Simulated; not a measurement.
AlP:
```xyz
2
Lattice="0.0000 2.7392 2.7392 2.7392 0.0000 2.7392 2.7392 2.7392 0.0000" Properties=species:S:1:pos:R:3 pbc="T T T"
Al     0.0000     0.0000     0.0000
P      1.3696     1.3696     1.3696
```

Cartesian axes are those of the cell as given.

### Question
Give the high-frequency dielectric tensor and the Born effective charge tensors of the independent atoms from DFPT, r²SCAN (plane waves, PAW).

### Answer

ε∞:
```
7.32  0.00  0.00
0.00  7.32  0.00
0.00  0.00  7.32
```
Z* of atom 1 (Al), rows: field, columns: displacement, in e:
```
2.25  0.00  0.00
0.00  2.25  0.00
0.00  0.00  2.25
```
Z* of atom 2 (P), rows: field, columns: displacement, in e:
```
-2.25   0.00   0.00
 0.00  -2.25   0.00
 0.00   0.00  -2.25
```

Static charges for comparison (Bader): Al1 +2.19, P2 -2.19 e. Born charges measure polarisation by displacement and can exceed these by far.

Space group F-43m (zinc blende). Symmetry was held in the r²SCAN relaxation.

Potentials: the earlier of the program's two PAW sets.
